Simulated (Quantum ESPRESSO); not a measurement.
## Kohn-Sham bands of ZnS (wurtzite)

```
CELL_PARAMETERS angstrom
      3.80580     0.00000     0.00000
     -1.90290     3.29592     0.00000
      0.00000     0.00000     6.23798
ATOMIC_POSITIONS crystal
  Zn 0.33333 0.66667 0.00014
  Zn 0.66667 0.33333 0.50014
  S  0.33333 0.66667 0.37486
  S  0.66667 0.33333 0.87486
```

Cell from Materials Project (mp-560588), symmetrised, no further relaxation. COD (Crystallography Open Database) has the formula in 4 space groups, this one among them (matched by group alone). Computed values, not measurements, from PBEsol: Quantum ESPRESSO (norm-conserving PseudoDojo potentials, cutoff 68 Ry, no spin polarisation, no spin-orbit coupling) on a Γ-centred 6×6×4 mesh, then Wannier90. Density: 12×12×6 mesh, cold smearing 0.01 Ry.

The lattice is scaled uniformly by ε, fractional positions fixed (axis ratios and free coordinates are held, so this isn't the response to pressure); Kohn-Sham values from pw.x, the row at -1.5 % withheld:

| ε (%) | gap (eV) | direct gap at K (eV) |
|---|---|---|
| -3.0 | 2.497 | 6.251 |
| -1.5 | ? | ? |
| 0.0 | 2.085 | 6.234 |
| 1.5 | 1.891 | 6.222 |
| 3.0 | 1.704 | 6.206 |

Task: Fit y = y₀ + bε + cε² to the rows at -3.0, 0 and 3.0 %, check it on the fourth row, and predict the withheld one.

Result: 
- gap (eV): b = (1.704 − 2.497)/6 = -0.1322, c = (1.704 + 2.497 − 2×2.085)/18 = 0.00172. Check at 1.5 %: 1.891 for 1.891. Prediction 2.287; the run gives 2.287.
- direct gap at K (eV): b = (6.206 − 6.251)/6 = -0.0075, c = (6.206 + 6.251 − 2×6.234)/18 = -0.00061. Check at 1.5 %: 6.221 for 6.222. Prediction 6.244; the run gives 6.244.
